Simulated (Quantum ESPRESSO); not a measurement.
AlInSb₂, space group P-4m2 (No. 115):

```
AlInSb2
1.0
    4.50617     0.00000     0.00000
    0.00000     4.50617     0.00000
    0.00000     0.00000     6.34882
Al In Sb
1 1 2
Direct
  0.00000   0.00000   0.00000
  0.50000   0.50000   0.50000
  0.00000   0.50000   0.23337
  0.50000   0.00000   0.76663
```
The geometry is a computed Materials Project entry, not a measured one. It is AlInSb2 in P-4m2; whether this form has been observed was not checked. Stability against distortions was not tested.

```csv
site,Wyckoff letter,site symmetry
Al,a,-4m2
In,c,-4m2
Sb,g,2mm
```

Cores are frozen. Against all-electron runs on small test molecules, this scheme's |Vzz| missed by −7 % on Al, −17 % on In. Sb had no test against all-electron runs. Spin–orbit coupling is left out, a limit on In, Sb.

Q: Where does symmetry force the field gradient to vanish or to be axial, and what does the PAW reconstruction of the field gradient on a scalar-relativistic PBE ground state (a modified build of Quantum ESPRESSO, JTH datasets) give?

A: 
```csv
site,by symmetry,Vzz (a.u.),η_Q
Al,"axial, η = 0 (an axis of order 3 or more)",0.053,0.00
In,"axial, η = 0 (an axis of order 3 or more)",-0.091,0.00
Sb,η is free,-0.287,0.07
```
